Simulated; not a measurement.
A starting guess for Te:

```yaml
crystal:
  lattice:
    - [3.17000, 0.00000, 0.00000]
    - [0.00000, 3.17000, 0.00000]
    - [0.00000, 0.00000, 3.17000]
  atoms:
    - { symbol: Te, position: [0.00000, 0.00000, 0.00000] }
```

What pressure does the unnamed program at the PBEsol level (PAW) find here?

-0.6 GPa.

Cell and atoms are relaxed under the start's symmetry. What changes?

The volume shrinks by 1.1 % and the energy changes by -1 meV/atom; space group Pm-3m. Structure at the end of this first relaxation, on a coarse k-mesh:
```yaml
crystal:
  lattice:
    - [3.15834, 0.00000, 0.00000]
    - [0.00000, 3.15834, 0.00000]
    - [0.00000, 0.00000, 3.15834]
  atoms:
    - { symbol: Te, position: [0.00000, 0.00000, 0.00000] }
```

The start of the workflow was typed in or built on a structure type; neither database checked (COD, Materials Project) lists it. It is not the phase usual at ambient conditions (space group No. 152). Symmetry was held in the PBEsol relaxation; whether a distortion lowers the energy is not shown. Spin–orbit coupling is left out wherever it is not named.

Potentials: the earlier of the program's two PAW sets. The files were generated under PBE; for other functionals the program regenerates the frozen cores, and for LDA and PBEsol the local potential too.
